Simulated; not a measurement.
A starting guess for SiSnO3:

```xyz
5
Lattice="3.6624 0.0000 0.0000 0.0000 3.6624 0.0000 0.0000 0.0000 3.7469" Properties=species:S:1:pos:R:3 pbc="T T T"
Si     1.8312     1.8312     1.6925
Sn     0.0000     0.0000     0.0000
O      1.8312     1.8312     3.3621
O      1.8312     0.0000     1.4182
O      0.0000     1.8312     1.4182
```

**Question.** What pressure and largest force component does PBEsol (plane waves, PAW) find here?

**Answer.** 3.6 GPa and 0.92 eV/Å.

**Question.** Cell and atoms are relaxed under the start's symmetry. What changes?

**Answer.** The volume grows by 12.0 % and the energy changes by -87 meV/atom; space group P4mm. Structure at the end of this first relaxation, on a coarse k-mesh:
```xyz
5
Lattice="3.4657 0.0000 0.0000 0.0000 3.4657 0.0000 0.0000 0.0000 4.6880" Properties=species:S:1:pos:R:3 pbc="T T T"
Si     1.7329     1.7329     2.2986
Sn     0.0000     0.0000     0.0699
O      1.7329     1.7329     3.9294
O      1.7329     0.0000     1.7875
O      0.0000     1.7329     1.7875
```

The cell is a constructed one: a structure type filled with these elements; neither database checked (COD, Materials Project) lists it. Its standing as an ambient phase is unchecked. The cell was relaxed with PBEsol under the symmetry of its start; its stability against distortions is not shown here. Spin–orbit coupling is left out wherever it is not named.

Potentials: the earlier of the program's two PAW sets. The files were generated under PBE; for other functionals the program regenerates the frozen cores, and for LDA and PBEsol the local potential too.
